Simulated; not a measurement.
**Reading a calculation: fluorite-structured RaBr₂**

Level of theory: DFT, r²SCAN, scalar-relativistic, no spin polarisation; plane waves to 600 eV with PAW datasets, 6×6×6 k-mesh, Gaussian smearing of 0.05 eV; PAW files: the program's generated set soft_2.

This is a trial structure made by placing the elements on a prototype's sites, so it needn't be the stable form.

The relaxed structure (symmetry read at 0.01 Å). Symmetry: Fm-3m, No. 225, cubic system. The conventional cell has a = 7.909 Å, b = 7.909 Å, c = 7.909 Å, α = 90.00°, β = 90.00°, γ = 90.00°. Ra (site symmetry m-3m) has 8 Br at 3.42 Å as nearest neighbours. Around Br (site symmetry -43m) lie 4 Ra at 3.42 Å. (Neighbours are counted to 15 % beyond the shortest distance.)

Results at this level of theory:

```
Volume                                                : 41.23 Å³/atom
Band gap                                              : 4.90 eV
Smallest direct gap                                   : 5.04 eV
Bader charges                                         : Ra 1.63; Br -0.81 e
Formation energy from the elements (0 K, uncorrected) : -2.50 eV/atom
Bulk modulus (Birch–Murnaghan)                        : 25 GPa
Pressure derivative B0′                               : 4.7
Shear modulus (Hill)                                  : 9.5 GPa
Young's modulus                                       : 25 GPa
Poisson's ratio                                       : 0.33
Elastically stable                                    : yes
```

Formal charges Ra²⁺, Br⁻ balance and leave closed shells on every ion, so a band insulator is expected, and the gap is 4.90 eV.

**Question.** What kind of gap is it?

**Answer.** It is indirect: 4.90 eV, against 5.04 eV for the smallest direct gap. Within 0.6 eV of the edges the projected states are 99 % Br 4p at the top of the valence band and 78 % Ra 7s at the bottom of the conduction band. The lowest excitation takes an electron from Br back to Ra, as in ionic insulators.

**Question.** What fixes the bond lengths?

**Answer.** Shannon's ionic radii give a check on the bond lengths: Ra²⁺ with 8 neighbours 1.48 Å + Br⁻ 1.96 Å (six-fold value) = 3.44 Å against a computed mean of 3.42 Å. Sums and bonds agree within 3 %, so ion sizes set the bond lengths.

**Question.** How ionic is it?

**Answer.** Bader charges against formal ones: Ra +1.63 (+2), Br −0.81 (−1). The cations give up 81 % of the formal charge; Bader charges stay under formal ones because the anions' density reaches into the cations' basins, though a share this high marks a strongly ionic bond.

**Question.** How stiff is it, in energy terms?

**Answer.** B0·V0 = 25.1 GPa × 41.24 Å³ = 6.45 eV/atom sets the scale: near the minimum ΔE ≈ ½ B0 V0 x², with x = V/V0 − 1, and a pressure of 0.25 GPa squeezes the volume by about 1 %. At the ends of the curve: x = −4.0 % predicts 5.2 meV/atom and the run gives 5.6; x = +7.0 % predicts 15.8 meV/atom and the run gives 13.9. The curve is steeper than the parabola on the compressed side and flatter on the expanded side: the bulk modulus rises with pressure.

**Question.** Which Debye temperature follows from the elastic moduli?

**Answer.** K = 25 GPa and G = 9.5 GPa (Hill). With a density of 5.179 g/cm³ (mean mass 128.6 u, 41.23 Å³/atom), K = 25.10 and G = 9.46 GPa from the unrounded constants, v_l = √((K + 4G/3)/ρ) = 2700 m/s and v_t = √(G/ρ) = 1350 m/s. The mean [(1/v_l³ + 2/v_t³)/3]^(−1/3) is 1520 m/s, and θ_D = (ħ/k_B)(6π²/V)^(1/3) v_m ≈ 131 K, with V the volume an atom.

Kohn–Sham gaps of semilocal functionals lie under measured ones, often by a third or more. For elements this heavy, spin–orbit coupling would shift levels and gaps; it isn't included here.

Wall-clock times with 3 atoms in the input, where recorded: r2SCAN single point (6 runs), 12 to 47 s each; r2SCAN elastic-constant run, 2.6 min. They ran on 4 threads (processor not recorded). The times give a sense of scale, and aren't a controlled comparison. The program was a development build.
